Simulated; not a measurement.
Electric field gradients in InSe at a changed volume

The cell is a structure deposited in the COD, relaxed with PBE at fixed cell and then changed (volume scaled by 1.04, ions relaxed).

```
CELL_PARAMETERS angstrom
4.10329 0.00000 0.00000
-2.05165 3.55356 0.00000
0.00000 0.00000 17.15279
ATOMIC_POSITIONS crystal
In 0.33333 0.66667 0.16796
In 0.66667 0.33333 0.66796
In 0.33333 0.66667 0.33204
In 0.66667 0.33333 0.83204
Se 0.33333 0.66667 0.59480
Se 0.66667 0.33333 0.09480
Se 0.33333 0.66667 0.90520
Se 0.66667 0.33333 0.40520
```

Sites (sets of like atoms) are named by element and the number of their first atom in this list.

Method: Kohn–Sham DFT, PBE, plane waves and PAW, scalar-relativistic, 420 eV cutoff, Γ-centred 13×13×3 k-points, Fermi–Dirac smearing 0.05 eV.

Conventions: |V_zz| ≥ |V_yy| ≥ |V_xx|, η = (V_xx − V_yy)/V_zz, C_Q = eQV_zz/h.

¹¹⁵In: I = 9/2, Q = 772.0 mb. Nuclear quadrupole moments: year-2017 set (Pyykkö).

```tsv
site	atoms (order as listed)	first shell	V_zz (10²¹ V/m²)	η	C_Q (MHz)
In	1, 2, 3, 4	3 Se at 2.68 Å; also 1 In at 2.81 Å	-10.40	0.00	-194
Se	5, 6, 7, 8	3 In at 2.68 Å	-8.77	0.00	–
```

An axis of threefold or higher order runs through In and Se, so V_zz lies along it and η is zero.

Se has no stable isotope with a ground-state quadrupole moment in the table, so no C_Q is given.

Without spin–orbit coupling (the program notes it for In) the gradients can shift by some per cent, and by up to a factor of two, as the program warns. With a gap of 0.24 eV under a smearing of 0.05 eV the band edges are partly filled, so small gradients can hang on the smearing and the k-mesh.

The relaxation (4 steps) took 76 s of wall time (76 s of CPU time) and 0.95 GiB at its peak, on 1 thread of Intel Xeon 6975P-C (Granite Rapids) (x86_64; 16 cores open to the job, memory cap 3.0 GiB, no GPU), a shared host with a load of 0.5 a core.
